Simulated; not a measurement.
Consider the following.

Relaxed GeTe (alpha-GeTe type, space group R3m):

```
GeTe
1.0
    4.22663     2.44024     7.27983
   -2.11331     1.22012     3.63992
    0.00000    -2.44024     3.63992
Ge Te
2 2
Direct
  0.11712   0.23423   0.23423
  0.61712   0.23423   0.23423
  0.38288   0.76577   0.76577
  0.88288   0.76577   0.76577
```

In each cell atom 3 (Te, nearest neighbour Ge at 2.852 Å; its periodic images, 4.4 Å or more away, move with it) moves by s·(0.577, 0.577, 0.577) (along Cartesian [111]), the rest being held.

The numbers are results of PBE (plane waves to 420 eV, PAW, scalar-relativistic), not measurements. k mesh 4×8×8 (Γ-centred), Fermi-Dirac smearing 0.05 eV. Energies are smeared free energies. GeTe was relaxed with its symmetry unable to fall. Spin-orbit coupling is left out, though Te is heavy. ΔE is measured from the undisplaced structure.

The scan covers s from -0.570 to 0.570 Å in 11 points.

Problem. Is this a single well or a double well?

Solution. A single well with its minimum at or next to zero displacement.

Problem. Is the energy the same for displacements of ±0.570 Å, and if not, which side lies higher?

Solution. Not even: the positive side lies higher at ±0.570 Å. With its periodic images moving along, the atom's site symmetry in this cell is m.

Problem. What is the energy change at s = 0.570 Å?

Solution. 888 meV/cell.

Problem. What force acts on the atom along the line at s = -0.570 Å?

Solution. 1.64 eV/Å.

Problem. What is the force constant k = d²E/ds² of this move at s = 0?

Solution. 4.07 eV/Å².

(A displaced cell: forces are minus the slopes of the energy, force constants its curvatures, and phonons follow from these.)
